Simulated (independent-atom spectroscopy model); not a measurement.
Model calculation of the angle-resolved photoelectron peak ratio of a uniform film on a substrate, with effective attenuation lengths from TPP-2M inelastic mean free paths (nominal band gaps) corrected for elastic scattering by the single-scattering albedo, Dirac-Hartree-Slater cross sections, magic-angle geometry in the dipole approximation. Angles are from the surface normal. Film CuO (6.16 g/cm³) on GaN (6.15 g/cm³), photon energy 1486.7 eV, peaks Cu 2p3/2 (film) and Ga 2p3/2 (substrate).

Attenuation lengths: 0.944 nm for the film peak in the film, 0.695 nm for the substrate peak in the film and 0.707 nm in the substrate.

**Question.** The model is R = R∞·[1 − exp(−d/(L_f cos θ))]/exp(−d/(L_s cos θ)), with L_f and L_s the lengths of the film and substrate peaks in the film, and R∞ = 1.099 the ratio of the two bulk signals. How thick is the film?

```csv
emission angle (°),film/substrate ratio
0,1.04
10,1.07
20,1.15
30,1.30
40,1.59
45,1.83
50,2.17
55,2.69
```

**Answer.** d = 0.54 nm. At normal emission 1 − exp(−d/L_f) = 0.436 and exp(−d/L_s) = 0.460, which gives R ≈ 1.04.
